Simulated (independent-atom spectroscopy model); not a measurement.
k-ratios are calculated against notional pure-element standards by Monte Carlo with 8000 tracks; absorption is included, secondary fluorescence is not, and H to Be give no line.

Task: At 10 keV and take-off angle 40° a compound of density 6.849 g/cm³ gives the k-ratios Mn Kα 0.345, Sb Lα 0.648. It holds only these elements. What is its simplest formula?

Result: The composition follows by iterating the matrix correction: MnSb, with mass fractions Mn 31.1 %, Sb 68.9 %. The matrix corrections, mass fraction over k-ratio, are Mn 0.90, Sb 1.06; the escaping fractions of the generated X-rays are Mn 0.96, Sb 0.96.

Run: 0.34 s of CPU time on 1 thread of Intel(R) Xeon(R) Processor @ 2.60GHz (shared host), peak memory 0.87 GiB. The time includes the standards where they had not yet been cached.
